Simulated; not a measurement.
Ti₂COS:
```xyz
5
Lattice="3.1063 0.0000 0.0000 -1.5531 2.6901 0.0000 0.0000 0.0000 36.0000" Properties=species:S:1:pos:R:3 pbc="T T F"
O      0.0000     0.0000    15.5101
Ti     0.0000     1.7934    16.3793
C      1.5531     0.8967    17.7045
Ti     0.0000     0.0000    18.8954
S      0.0000     1.7934    20.4899
```
The layer is periodic in x and y and isolated along z.

Relaxed with PBE.

All from the unnamed program at the PBE level (PAW), unless another level is named. Give the electronic character.

metallic.

Predict the work function.

5.92 from the upper, 5.44 eV from the lower vacuum level.

Space group P3m1 (Janus MXene-type). The layer was typed in or built on a layer type; whether it exists free-standing was not checked. The PBE relaxation kept the symmetry of its start; its stability against distortions is not shown here. The run is not spin-polarised. Without spin polarisation and U, an open-shell compound can come out a false metal.

Potentials: the later of the program's two PAW sets.
